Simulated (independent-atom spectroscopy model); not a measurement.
## Angle-resolved photoemission from 4.2 nm NiO on Si

Calculated: angle-resolved photoelectron peak ratio of a uniform film on a substrate, with effective attenuation lengths from TPP-2M inelastic mean free paths (nominal band gaps) corrected for elastic scattering by the single-scattering albedo, Dirac-Hartree-Slater cross sections, magic-angle geometry in the dipole approximation. Angles are from the surface normal. Film NiO (6.57 g/cm³) on Si (2.33 g/cm³), photon energy 9251.7 eV, peaks Ni 1s (film) and Si 1s (substrate).

Attenuation lengths: 1.39 nm for the film peak in the film, 8.81 nm for the substrate peak in the film and 12.1 nm in the substrate.

The ratio is R = R∞·[1 − exp(−d/(L_f cos θ))]/exp(−d/(L_s cos θ)), with L_f and L_s the first two lengths and R∞ = 1.473 the ratio of the bulk signals, which holds the third.

```
emission angle (°)  film/substrate ratio
                 0                  2.26
                10                  2.28
                20                  2.35
                30                  2.48
                40                  2.69
                45                  2.85
                50                  3.07
                55                  3.37
```
